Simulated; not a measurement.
# Formation energy of AcBi, relaxed from a CuPt-type start to space group Fm-3m (read at 0.02 Å)

Level of theory: DFT, r²SCAN, scalar-relativistic, no spin polarisation; plane waves to 600 eV with PAW datasets, 8×8×8 k-mesh, Gaussian smearing of 0.05 eV. The datasets are the program's generated set soft_2.

The start was a prototype's sites filled with these elements, not a measured cell.

The structure is cubic, space group Fm-3m (No. 225). Conventional cell: a = 6.905 Å, b = 6.905 Å, c = 6.905 Å, α = 90.00°, β = 90.00°, γ = 90.00°. Around Ac (site symmetry m-3m) lie 6 Bi at 3.45 Å. Bi (site symmetry m-3m) is surrounded by 6 Ac at 3.45 Å. (Shells end 15 % past the nearest neighbour.)

The elements were computed in their standard states with the same datasets, cutoff and functional (metals past bismuth relaxed, though not below 94.5 % of their measured volumes, the rest of the way estimated from pressure and bulk modulus). Total energies depend on the potentials used, so only differences within one code and one set of settings carry meaning.

Energy of the relaxed cell (2 atoms, smearing extrapolated to zero): -28456.370 eV. Elements, in eV/atom: Ac -16042.717, Bi -12411.058.

Question: What is the formation energy?

Answer: [-28456.370 − (1 × -16042.717 + 1 × -12411.058)] / 2 = -1.30 eV/atom, or -125 kJ per mole of atoms.

The value is for 0 K, without zero-point energy. A negative value shows stability against the elements alone, not against other compounds or structures.

Bader charges against formal ones: Ac +1.75 (+3), Bi −1.75 (−3). The cations give up 58 % of the formal charge; Bader charges stay under formal ones because the anions' density reaches into the cations' basins, the more so the higher the formal charge and the softer the anion.

Formal charges Ac³⁺, Bi³⁻ balance and leave closed shells on every ion, so a gap is expected, but the run's is only 0.04 eV, under the smearing width; semilocal functionals make gaps too small.

No spin–orbit coupling, a notable omission for heavy elements. Spin–orbit coupling shifts the heavy anion's p levels by more than this gap and may close it.

Wall-clock times with 2 atoms in the input, where recorded: r2SCAN fixed-volume relaxation (5 runs), 17 to 25 s each; r2SCAN single point, 26 s. They ran on 2 threads (processor not recorded). The times give a sense of scale, and aren't a controlled comparison. The program was a development build.
